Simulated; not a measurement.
Here is the system:

BAs in space group P6_222 (No. 180; B on 3d, As on 3c), a = 3.429 Å, b = 3.429 Å, c = 7.403 Å, α = 90.00°, β = 90.00°, γ = 120.00°.

This is the PBEsol-relaxed structure.

### Question
All from PBEsol (plane waves, PAW), unless another level is named. Estimate the Born charges (a third of the trace).

### Answer
B -0.25, As +0.25 e.

### Question
What about the electronic dielectric constant ε∞ (DFPT)?

### Answer
15.1 (xx = yy), 17.3 (zz).

The start of the workflow was typed in or built on a structure type; neither database checked (COD, Materials Project) lists it. It is not the phase usual at ambient conditions (space group No. 216). The cell was relaxed with PBEsol under the symmetry of its start; of distortions, only those at the zone centre were tested. Its formation energy is positive at this level, so the cell may be metastable or incomplete. Scalar-relativistic: spin–orbit coupling is off unless named, which matters more the heavier the elements.

Potentials: the earlier of the program's two PAW sets. The files were generated under PBE; for other functionals the program regenerates the frozen cores, and for LDA and PBEsol the local potential too.
